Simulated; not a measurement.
A run. Input:

Input:
```yaml
crystal:
  lattice:
    - [2.7039303664, 1.5611149249, 4.3164738938]
    - [-2.7039303664, 1.5611149249, 4.3164738938]
    - [0.0, -3.1222298498, 4.3164738938]
  atoms:
    - { symbol: La, position: [0.25, 0.25, 0.25] }
    - { symbol: La, position: [0.75, 0.75, 0.75] }
    - { symbol: Ni, position: [0.0, 0.0, 0.0] }
    - { symbol: Ni, position: [0.5, 0.5, 0.5] }
    - { symbol: O, position: [0.7979237202, 0.25, 0.7020762798] }
    - { symbol: O, position: [0.2020762798, 0.75, 0.2979237202] }
    - { symbol: O, position: [0.7020762798, 0.7979237202, 0.25] }
    - { symbol: O, position: [0.2979237202, 0.2020762798, 0.75] }
    - { symbol: O, position: [0.25, 0.7020762798, 0.7979237202] }
    - { symbol: O, position: [0.75, 0.2979237202, 0.2020762798] }
kpoints:
  mp_grid: { grid: [9, 9, 9] }
  band_path:
    path:
      - [[0.0, 0.0, 0.0], [0.5, 0.5, 0.5], [0.7461325763, 0.2538674237, 0.5]]  # Γ-T-H_2
      - [[0.5, -0.2538674237, 0.2538674237], [0.5, 0.0, 0.0], [0.0, 0.0, 0.0], [0.3769337118, -0.3769337118, 0.0]]  # H_0-L-Γ-S_0
      - [[0.6230662882, 0.0, 0.3769337118], [0.5, 0.0, 0.5], [0.0, 0.0, 0.0]]  # S_2-F-Γ
    npoints: 16
basis: { xc_grid: 2 }
hamiltonian:
  xc: pbesol
  pseudopotentials: { paw: { folder: ./paw }, kind: paw }
scf:
  n_extra_bands: 20
  convergence: { dr2_threshold: 0.0000000001 }
  occupations: { method: gaussian, width: 0.05 }
checkpoint: { write: metal.run }
output:
  forces: true
  stress: true
  eigenvalues: true
  cutoff_correction: 700 eV
  dos:
    e_range: [-15.0, 12.0]
    de: 0.05
    nscf_kmesh: { grid: [14, 14, 14] }
    projected: { site_lists: { cell: [La, Ni, O] } }
```

Output (shortened):

```
La: projections on atomic orbitals take those of the free atom [Kr 4d10] 4f0 5s2 5p6 5d1 6s2, of charge +0.00 (hamiltonian.pseudopotentials.projection_atoms) …
Pseudopotential: La, paw, valence charge 11
Pseudopotential: Ni, paw, valence charge 18
Pseudopotential: O, paw, valence charge 6
Functional definition: PBEsol
Crystal: 10 atoms, lattice volume = 109.323 Å³
Basis set: ecut = 420 eV, 2109 PW (Γ), exchange–correlation on 72×72×72 points (8 copies of the dense FFT grid, shifted against one another)
Bands: 67, of which v1, the nominal top of the filled ones, is band 47 counted from 1 (46 counted from 0)
Symmetry: 12 space group operations
Space group: R-3c (ITA 167), of the structure as read, at distance tolerance 4.8e-5 Å
k-points: 85 of 729
SCF iter   1: F=—  HF=-27308.639167 eV  |F-HF|=—  |Δ(HF+E_count)|=         —  Δρ=1.86e-1  dr2=2.76e1  ethr=3.10e-3  ⟨swp⟩=4.6  Hψ=19621  notcnv=0  defer=63
preconditioner: auto → Kerker (q_TF=auto, 2.660 Å⁻¹)
SCF iter   2: F=—  HF=-27305.724154 eV  |F-HF|=—  |Δ(HF+E_count)|=    2.92e0  Δρ=6.47e-2  dr2=3.73e0  ethr=3.10e-3  ⟨swp⟩=3.0  Hψ=9450  notcnv=0  defer=1134
SCF iter   3: F=—  HF=-27305.174924 eV  |F-HF|=—  |Δ(HF+E_count)|=   5.49e-1  Δρ=1.64e-2  dr2=2.95e-1  ethr=3.10e-3  ⟨swp⟩=2.7  Hψ=7320  notcnv=0  defer=1180
SCF iter   4: F=—  HF=-27305.122105 eV  |F-HF|=—  |Δ(HF+E_count)|=   5.28e-2  Δρ=7.75e-3  dr2=5.87e-2  ethr=3.14e-4  ⟨swp⟩=3.3  Hψ=9863  notcnv=0  defer=1163
SCF iter   5: F=—  HF=-27305.112299 eV  |F-HF|=—  |Δ(HF+E_count)|=   9.81e-3  Δρ=1.99e-3  dr2=5.48e-3  ethr=6.25e-5  ⟨swp⟩=2.5  Hψ=8581  notcnv=0  defer=1181
SCF iter   6: F=—  HF=-27305.111440 eV  |F-HF|=—  |Δ(HF+E_count)|=   8.59e-4  Δρ=4.73e-4  dr2=2.27e-4  ethr=5.83e-6  ⟨swp⟩=2.0  Hψ=8378  notcnv=0  defer=1181
SCF iter   7: F=—  HF=-27305.111411 eV  |F-HF|=—  |Δ(HF+E_count)|=   2.93e-5  Δρ=1.14e-4  dr2=1.63e-5  ethr=2.42e-7  ⟨swp⟩=2.0  Hψ=8507  notcnv=0  defer=1181
SCF iter   8: F=—  HF=-27305.111411 eV  |F-HF|=—  |Δ(HF+E_count)|=   1.58e-7  Δρ=4.37e-5  dr2=2.57e-6  ethr=1.73e-8  ⟨swp⟩=2.0  Hψ=8515  notcnv=0  defer=1181
SCF iter  12: F=-27305.111411 eV  HF=-27305.111411 eV  |F-HF|=1.82e-11  |Δ(HF+E_count)|=  4.98e-10  Δρ=3.69e-7  dr2=9.64e-11  ethr=1.00e-12  ⟨swp⟩=10.7  Hψ=31232  notcnv=0
SCF 1 converged in 12 iterations: F = -27305.111411 eV  dr2 = 9.64e-11
NSCF: frozen V_eff on 115 k-points
NSCF: frozen V_eff on 288 k-points
SCF converged after 12 iterations
Free energy (F): -27305.111411 eV
Harris-Foulkes:  -27305.111411 eV  (|F-HF|=1.82e-11)
Internal energy: -27305.106154 eV  (E = F + TS)
E sigma→0 (E₀):  -27305.108783 eV
Entropy (-TS):   -0.005257 eV (-0.526 meV/atom)
Estimated correction to a cutoff of 700 eV: -0.033544 eV
Fermi energy:    13.523484 eV
--- Per-component energies (eV) ---
  E_band       = -579.459090
  E_kinetic    = 2056.300557
  E_local      = -9947.211554  (includes V_loc(G=0)·N_el)
  E_nonlocal   = 262.858611
  E_hartree    = 4878.635238
  E_xc         = -935.706644
  E_vxc        = -1129.220138  (∫ρ·V_xc dr)
  E_paw        = -14831.331948  (= ΣΔE_a)
  E_vpaw       = -1579.463194  (= ΣTr[D̂ρ^β])
  E_aug_tail   = 0.006297  (compensation charges beyond the density's cutoff)
  E_ewald      = -8789.601089
  E_core_change = 0.944378  (= ΣΔE_core)
  E_smearing   = -0.005257  (= −TS)
  E_closure    = 0.000000  (closes the sum)
  Σ components = -27305.111411   (vs F -27305.111411, Δ=0.00e0)
  [band-id]    e_kinetic+e_local+e_nonlocal+2·e_hartree+e_vxc+e_vpaw+e_augmentation_tail = -579.458947   (vs E_band -579.459090, Δ=1.43e-4)
--- Forces (eV/Å), atoms counted from 1 ---
  atom   1  La     0.00000000     0.00000000     0.00000000
  atom   2  La     0.00000000     0.00000000     0.00000000
  atom   3  Ni     0.00000000     0.00000000     0.00000000
  atom   4  Ni     0.00000000     0.00000000     0.00000000
  atom   5  O     -0.00002742    -0.00004750     0.00000000
  atom   6  O      0.00002742     0.00004750     0.00000000
  atom   7  O      0.00005485     0.00000000     0.00000000
  atom   8  O     -0.00005485     0.00000000     0.00000000
  atom   9  O     -0.00002742     0.00004750     0.00000000
  atom  10  O      0.00002742    -0.00004750     0.00000000
  max |Σ_I F_I| component: 4.92e-18 eV/Å
--- Stress (GPa, compression-positive) ---
       -0.002471       0.000000       0.000000
        0.000000      -0.002471       0.000000
        0.000000       0.000000      -0.010627
  P = ⅓ Tr σ = -0.0052 GPa (-0.052 kbar)
--- Band table (eV; the first three rows and the last of 85) ---
  k-point 0: bands = ["-89.9785", "-89.9784", "-50.5283", "-50.5283", "-50.5279", "-50.5279", "-50.4873", "-50.4871", "-17.4654", "-17.2041", "-5.3222", "-4.3478", "-4.3478", "-4.1654", "-4.1654", "-4.0873", "-1.6864", "-1.3410", "-1.3410", "-1.0355", …
  k-point 1: bands = ["-89.9785", "-89.9784", "-50.5283", "-50.5283", "-50.5279", "-50.5279", "-50.4873", "-50.4871", "-17.4564", "-17.2110", "-5.3612", "-4.4909", "-4.3572", "-4.2081", "-4.1508", "-4.0482", "-1.6256", "-1.3506", "-1.2154", "-0.9643", …
  k-point 2: bands = ["-89.9785", "-89.9784", "-50.5282", "-50.5282", "-50.5279", "-50.5279", "-50.4873", "-50.4871", "-17.4310", "-17.2310", "-5.4393", "-4.7824", "-4.3827", "-4.2778", "-4.1246", "-4.0372", "-1.4838", "-1.3215", "-0.9055", "-0.8467", …
  k-point 84: bands = ["-89.9785", "-89.9784", "-50.5281", "-50.5281", "-50.5281", "-50.5280", "-50.4872", "-50.4872", "-17.3303", "-17.3170", "-5.3222", "-5.3020", "-4.5721", "-4.5096", "-4.2440", "-4.2011", "-0.9120", "-0.8488", "-0.6574", "-0.6512", …
```

Cost: roughly 5 core-minutes on shared cores.

The first step of the workflow began from a Materials Project structure, measured or hypothetical; the Crystallography Open Database files this formula in space group No. 167, but the cells were not matched. Its standing as an ambient phase is unchecked. The PBEsol relaxation kept the symmetry of its start; of distortions, only those at the zone centre were tested. No spin polarisation was allowed. No Hubbard U is applied. Without spin polarisation and U, an open-shell compound can come out a false metal. Scalar-relativistic: spin–orbit coupling is off unless named, which matters more the heavier the elements.

Potentials: the earlier of the program's two PAW sets. The files were generated under PBE; for other functionals the program regenerates the frozen cores, and for LDA and PBEsol the local potential too.

The program is a plane-wave DFT code.
